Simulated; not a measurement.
SiO$_{2}$:
```yaml
crystal:
  lattice:
    - [2.46567, -4.41072, 0.00000]
    - [2.46567, 4.41072, 0.00000]
    - [0.00000, 0.00000, 8.20512]
  atoms:
    - { symbol: Si, position: [0.42722, 0.75493, 0.06284] }
    - { symbol: Si, position: [0.57278, 0.24507, 0.56284] }
    - { symbol: Si, position: [0.75493, 0.42722, 0.93716] }
    - { symbol: Si, position: [0.24507, 0.57278, 0.43716] }
    - { symbol: O, position: [0.12150, 0.55807, 0.95123] }
    - { symbol: O, position: [0.87850, 0.44193, 0.45123] }
    - { symbol: O, position: [0.55807, 0.12150, 0.04877] }
    - { symbol: O, position: [0.44193, 0.87850, 0.54877] }
    - { symbol: O, position: [0.65422, 0.34578, 0.75000] }
    - { symbol: O, position: [0.34578, 0.65422, 0.25000] }
    - { symbol: O, position: [0.30846, 0.30846, 0.50000] }
    - { symbol: O, position: [0.69154, 0.69154, 0.00000] }
```

Relaxed with r²SCAN.

Q: Give the Bader charges and basin volumes of the independent atoms, plane-wave PAW r²SCAN.

A: 

```json
[
 {"atom": "Si1", "Bader charge (e)": "+3.37", "Bader volume (Å³)": "2.7"},
 {"atom": "O5", "Bader charge (e)": "-1.68", "Bader volume (Å³)": "19.1"},
 {"atom": "O9", "Bader charge (e)": "-1.69", "Bader volume (Å³)": "19.0"},
 {"atom": "O11", "Bader charge (e)": "-1.68", "Bader volume (Å³)": "18.9"}
]
```

Space group C222_1. The workflow started from a Materials Project entry (that database holds measured and hypothetical structures alike); the Crystallography Open Database files this formula in space group No. 20, but the cells were not matched. It is not the phase usual at ambient conditions (space group No. 92, 152, 154). The r²SCAN relaxation kept the symmetry of its start; its stability against distortions is not shown here.

Potentials: the later of the program's two PAW sets.
